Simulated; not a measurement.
Na2S (anti-fluorite, Fm-3m) at seven volumes, PBEsol in a plane-wave PAW code, scaled uniformly. One row is withheld.

```json
[
 {"V (Å³/atom)": "20.838", "P (GPa)": "3.42", "gap on the k-mesh (eV)": "2.75"},
 {"V (Å³/atom)": "21.525", "P (GPa)": "2.09", "gap on the k-mesh (eV)": "2.63"},
 {"V (Å³/atom)": "22.212", "P (GPa)": "?", "gap on the k-mesh (eV)": "?"},
 {"V (Å³/atom)": "22.899", "P (GPa)": "0.01", "gap on the k-mesh (eV)": "2.43"},
 {"V (Å³/atom)": "23.585", "P (GPa)": "-0.81", "gap on the k-mesh (eV)": "2.33"},
 {"V (Å³/atom)": "24.272", "P (GPa)": "-1.51", "gap on the k-mesh (eV)": "2.25"},
 {"V (Å³/atom)": "24.959", "P (GPa)": "-2.11", "gap on the k-mesh (eV)": "2.16"}
]
```

Q: Fit the shown pressures and predict the withheld one.

A: P = (3/2)B₀(x^(7/2) − x^(5/2))[1 + (3/4)(B′ − 4)(x − 1)] with x = (V₀/V)^(2/3). Least squares on the six rows gives V₀ = 22.905 Å³/atom, B₀ = 29.5 GPa, B′ = 4.28. At V = 22.212, x = 1.0207 and P = 0.97 GPa. The run itself gave 0.97 GPa.

Q: Do the same for the gap.

A: A parabola in y = ln(V/V₀) gives E_g = 2.43 + (-3.2)y + (2)y² eV; at y = -0.0307 that is 2.53 eV. The run gave 2.53 eV.

The cell was relaxed with PBEsol under the symmetry of its start.

Potentials: the later of the program's two PAW sets.
